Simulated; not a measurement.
**Memo: Heat-confining layers**

The layers that confine heat around a phase-change memory cell, and thermal barrier coatings, want the lowest attainable thermal conductivity. The reference row is MgO. High-temperature limit of the Cahill–Pohl model. A layer 5 nm thick carries 1 GW/m².

Levels of theory: v_l, v_t, Young's modulus: PBE, elastic tensor, Hill average; volume per atom: PBE, relaxed cell; gap: PBE.

Runs started from generated or typed cells: MgO (a cinnabar-type cell that relaxed to rock salt); CsCl (CsCl type). Spin–orbit coupling is left out unless named; in separate runs it moves the gap by AgI −0.22 eV (r²SCAN), CsI −0.23 eV (r²SCAN), CsCl −0.06 eV (r²SCAN).

The figures follow from the printed values by these rules: κ_min = k_B n^(2/3)(v_l + 2v_t)/2.48 = 0.5567 (v_l + 2v_t)/V^(2/3); drop = flux × thickness/κ_min; relative value = κ_min/κ_min,ref.

AgI (zinc blende) has v_l 2.53 km/s, v_t 1.08 km/s, volume per atom 36.40 Å³/atom, Young's modulus 17.2 GPa, gap 1.34 eV. That gives κ_min = 0.5567 × (2.53 + 2 × 1.08)/36.40^(2/3) = 0.238 W/(m·K); temperature drop: 1 GW/m² × 5 nm/0.238 = 21 K; relative κ_min: 0.238/2.580 = 0.09.

CsI (CsCl type) has v_l 2.01 km/s, v_t 1.13 km/s, volume per atom 50.81 Å³/atom, Young's modulus 13.8 GPa, gap 3.69 eV. That gives κ_min = 0.5567 × (2.01 + 2 × 1.13)/50.81^(2/3) = 0.173 W/(m·K); temperature drop: 1 GW/m² × 5 nm/0.173 = 29 K; relative κ_min: 0.173/2.580 = 0.07.

MgO (rock salt), the reference, has v_l 9.36 km/s, v_t 5.80 km/s, volume per atom 9.62 Å³/atom, Young's modulus 278 GPa, gap 4.46 eV. That gives κ_min = 0.5567 × (9.36 + 2 × 5.80)/9.62^(2/3) = 2.580 W/(m·K); temperature drop: 1 GW/m² × 5 nm/2.580 = 1.9 K; relative κ_min: 2.580/2.580 = 1.00.

CsCl (CsCl type) has v_l 2.54 km/s, v_t 1.40 km/s, volume per atom 37.21 Å³/atom, Young's modulus 19.0 GPa, gap 5.01 eV. By the same steps, κ_min 0.267 W/(m·K), temperature drop 19 K, relative κ_min 0.10.

Ranking by relative κ_min, lowest first: CsI (0.07 ± 0.0030), AgI (0.09 ± 0.0041), CsCl (0.10 ± 0.0046), MgO (1.00 ± 0.044). The ± follows from allowances picked for this note (v_l 5 %, v_t 5 %, volume per atom 4 %), carried to first order and added in quadrature, each row's own inputs moving alone; ≈ joins neighbours closer than their two ± added in quadrature. 3 of the 3 others clearly beat the reference on this figure.

Decision: CsI comes first by relative κ_min. This holds for the figure and assumptions above, and says nothing of whether the layer survives in a device: melting, moisture (CsI dissolves in water) and reactions with its neighbours were not examined.

κ_min estimates the floor for disordered forms near or above the Debye temperature; it is no prediction for the crystal, which as a rule conducts more, and far more where bonds are stiff. Only crystals with gaps over 1.2 eV at this level were drawn, so that electrons carry little heat when undoped. Where several phases of a formula are at hand, those over 0.1 eV/atom above the lowest were not drawn (by r²SCAN where it compared them, else by the largest value; a layered or molecular lowest phase counts only with a dispersion term); other phases could lie lower still. Crystals of Pb, Bi, Tl or Hg, those whose gap spin–orbit coupling moves by over 0.3 eV, and those of Te, I or Sb with no such test at hand were not drawn. The rows are a sample and no shortlist: familiar crystals first, some related and some not, whatever their agreement with measurement; tables with many equal figures were not kept. Limits of the draw: no hydrogen; for moduli and speeds, an anisotropy index under 2.5, no layered crystals; no unfamiliar magnets, and cubic perovskites only if shown or known to be stable. As a rule kept out of such tables: 4f compounds, open-shell compounds run without a Hubbard term, cells found unstable in the tests at hand, cells close to a higher symmetry, and runs set to a pressure or over 12 % in volume from the crystal's fullest run.
